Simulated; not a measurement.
In the unnamed program at the PBE level (PAW), OsO2 in the rutile structure (P4_2/mnm) relaxes to a = 4.508 Å, c = 3.206 Å. Os has 6 nearest neighbours from 1.96 Å (octahedral); O has 3 nearest neighbours from 1.96 Å (trigonal planar). Its formation energy from the elements is -85 kJ/mol of atoms, with no fitted shifts.

Electronic character: metallic (no gap).

An equation-of-state fit gives a bulk modulus of 274 GPa.

The workflow started from an entry of the Crystallography Open Database (COD). Whether it is the stable phase at ambient conditions was not checked. The PBE relaxation kept the symmetry of its start; whether a distortion lowers the energy is not shown. No spin polarisation was allowed. The references are the lowest solids computed at this level, not always the standard phases (solids in place of the gases). Spin–orbit coupling is left out wherever it is not named.

Potentials: the later of the program's two PAW sets.
